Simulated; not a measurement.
### Question
AlN (rock salt, Fm-3m) is relaxed with the unnamed program at the PBE level (PAW). What lattice parameters of the conventional cell result?

### Answer
a = 4.071 Å.

### Question
Is it a metal or does it have a gap at this level?

### Answer
A gap of 4.44 eV, indirect.

This is a known high-pressure phase of the composition, computed here at zero pressure and temperature. The cell was relaxed with PBE under the symmetry of its start; whether a distortion lowers the energy is not shown. The volume moved by -32 % from the start of the relaxation.

Potentials: the later of the program's two PAW sets.
